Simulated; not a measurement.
InGaAs2:
```yaml
crystal:
  lattice:
    - [2.08185, 1.20195, 6.82403]
    - [-2.08185, 1.20195, 6.82403]
    - [0.00000, -2.40391, 6.82403]
  atoms:
    - { symbol: In, position: [0.62447, 0.62447, 0.62447] }
    - { symbol: Ga, position: [0.12484, 0.12484, 0.12484] }
    - { symbol: As, position: [0.00530, 0.00530, 0.00530] }
    - { symbol: As, position: [0.49538, 0.49538, 0.49538] }
```

Relaxed with r²SCAN. Special points in fractions of this cell's reciprocal vectors: Γ (0.000, 0.000, 0.000); T (0.500, 0.500, 0.500); H2 (0.813, 0.187, 0.500); H0 (0.500, -0.187, 0.187); L (0.500, 0.000, 0.000); S0 (0.344, -0.344, 0.000); S2 (0.656, 0.000, 0.344); F (0.500, 0.000, 0.500).

**Question.** List the band energies nearest the valence-band maximum at these points for DFT-r²SCAN with PAW potentials.

**Answer.** In eV from the valence-band maximum; about four levels below and three above (degenerate sets whole), none deeper than 8.9 eV; points with the same levels are listed once.

```tsv
k	below	above
Γ	-1.24 -1.24 -0.23 0.00 0.00	0.12 1.42 3.98 3.98
T	-1.00 -1.00 -0.41 -0.41	0.91 2.21 4.50 4.50
H2	-3.66 -3.37 -2.20 -1.95	2.64 2.75 5.02
L	-3.14 -3.01 -2.24 -1.69	2.04 2.91 4.54
S0	-3.77 -3.31 -2.29 -1.94	2.41 3.53 4.37
F	-2.63 -2.62 -1.18 -1.07	1.08 1.74 2.10
```

Space group R3m. The first step of the workflow began from a Materials Project structure, measured or hypothetical; the Crystallography Open Database copy checked does not list it. With In and Ga taken as one species the cell has the higher symmetry F-43m, so it may be an ordered model of a mixed-site phase. Its standing as an ambient phase is unchecked. Symmetry was held in the r²SCAN relaxation; of distortions, only those at the zone centre were tested. Spin–orbit coupling is left out wherever it is not named.

Potentials: the later of the program's two PAW sets.
